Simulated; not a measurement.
## KRb2CO3F: ¹⁷O NMR of the central transition

Cell: a Materials Project structure (computed, not necessarily an observed phase), taken as it stands.

Space group C2 (No. 5); a = 12.4160, b = 7.7791, c = 7.2515 Å, β = 120.56°.

| site | Wyckoff | site symmetry | x | y | z |
| --- | --- | --- | --- | --- | --- |
| K | 4c | 1 | 0.7852 | 0.0353 | 0.5704 |
| Rb3 | 2a | 2 | 0.5000 | 0.1831 | 0.0000 |
| Rb4 | 4c | 1 | 0.7835 | 0.9668 | 0.0671 |
| Rb5 | 2b | 2 | 0.5000 | 0.8168 | 0.5000 |
| C7 | 2a | 2 | 0.5000 | 0.7487 | 0.0000 |
| C8 | 2b | 2 | 0.5000 | 0.2498 | 0.5000 |
| O9 | 4c | 1 | 0.5844 | 0.8324 | 0.1681 |
| O11 | 2a | 2 | 0.5000 | 0.5805 | 0.0000 |
| O12 | 4c | 1 | 0.5856 | 0.1659 | 0.6667 |
| O13 | 2b | 2 | 0.5000 | 0.4178 | 0.5000 |
| F | 4c | 1 | 0.2494 | 0.7512 | 0.2608 |

One atom of each set is listed; the run and its k-mesh use a cell of 16 atoms with edges of 7.33, 7.33, 7.25 Å.

The numbers come from a DFT calculation (r2SCAN, plane waves and PAW, scalar-relativistic, 500 eV cutoff, Γ-centred 4×4×4 k-points, Fermi–Dirac smearing 0.02 eV).

¹⁷O has I = 5/2 and Q = -25.58 mb (Pyykkö 2018); at 23.5 T its Larmor frequency is ν₀ = 135.7 MHz. Only the quadrupole interaction is simulated: positions count from each site's isotropic chemical shift, and J coupling is left out, as are shift anisotropy and dipolar coupling, which fast spinning averages.

(1) Give C_Q, η, the quadrupolar product P_Q = |C_Q|(1 + η²/3)^½, the second-order isotropic shift and the breadth of the pattern (fast magic-angle spinning) for each O site.

Results:

(1) 

```
site                                                  first shell  C_Q (MHz)     η  P_Q (MHz)  δ_QIS (ppm)  breadth (kHz)
  O9  1 C at 1.31 Å; also 2 K at 2.90–3.13 Å, 3 Rb at 2.95–3.10 Å       7.81  0.99       8.99        -26.3           7.84
 O11            1 C at 1.31 Å; also 2 K at 2.91 Å, 3 Rb at 3.09 Å      -7.67  1.00       8.84        -25.5           7.57
 O12       1 C at 1.31 Å; also 4 Rb at 2.94–3.10 Å, 1 K at 3.07 Å       7.87  0.96       9.00        -26.4           7.90
 O13       1 C at 1.31 Å; also 3 Rb at 2.94–3.10 Å, 2 K at 3.10 Å       7.93  0.93       9.00        -26.4           7.95
```

δ_QIS = −(ν_Q²/30ν₀²)[I(I+1) − 3/4](1 + η²/3) × 10⁶ ppm with ν_Q = 3|C_Q|/[2I(2I−1)]; it falls as 1/B₀² in ppm, and the breadth as 1/B₀ in kHz.

The largest force is 0.6 eV/Å, so the atoms aren't at the calculated equilibrium and relaxing them would move these values.

The run took 65 s of wall time (65 s of CPU time) and 1.4 GiB at its peak, on 1 thread of Intel Xeon 6975P-C (Granite Rapids) (x86_64; 16 cores open to the job, memory cap 2.5 GiB, no GPU), a shared host with a load of 0.4 a core.
